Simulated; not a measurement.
FeBiO3:
```cif
data_Bi2Fe2O6
_chemical_formula_sum 'Bi2 Fe2 O6'
_space_group_name_H-M_alt 'P 1'
_space_group_IT_number 1
_cell_length_a 5.50606
_cell_length_b 5.50606
_cell_length_c 5.50606
_cell_angle_alpha 60.763
_cell_angle_beta 60.763
_cell_angle_gamma 60.763
loop_
_space_group_symop_operation_xyz
  'x, y, z'
loop_
_atom_site_label
_atom_site_type_symbol
_atom_site_fract_x
_atom_site_fract_y
_atom_site_fract_z
_atom_site_occupancy
Bi1 Bi 0.27200 0.27200 0.27200 1
Bi2 Bi 0.72800 0.72800 0.72800 1
Fe1 Fe 0.00000 0.00000 0.00000 1
Fe2 Fe 0.50000 0.50000 0.50000 1
O1 O 0.82686 0.67083 0.27438 1
O2 O 0.27438 0.82686 0.67083 1
O3 O 0.67083 0.27438 0.82686 1
O4 O 0.17314 0.32917 0.72562 1
O5 O 0.72562 0.17314 0.32917 1
O6 O 0.32917 0.72562 0.17314 1
```
The run is spin-polarised.

This is the PBEsol-relaxed structure.

All from PBEsol (plane waves, PAW), unless another level is named. Predict the magnetic order.

antiferromagnetic.

Space group R-3. The start of the workflow was typed in or built on a structure type; neither database checked (COD, Materials Project) lists it. It is not the phase usual at ambient conditions (space group No. 161). The PBEsol relaxation kept the symmetry of its start, as lowered by the spin order; its stability against distortions is not shown here. Spin order of the final state: antiferromagnetic, chosen from 5 collinear starts compared on coarse meshes (ties went to the first, and starts can fall back to one state), not a proven ground state. No Hubbard U is applied. Spin–orbit coupling is left out wherever it is not named.

Potentials: the earlier of the program's two PAW sets. The files were generated under PBE; for other functionals the program regenerates the frozen cores, and for LDA and PBEsol the local potential too.
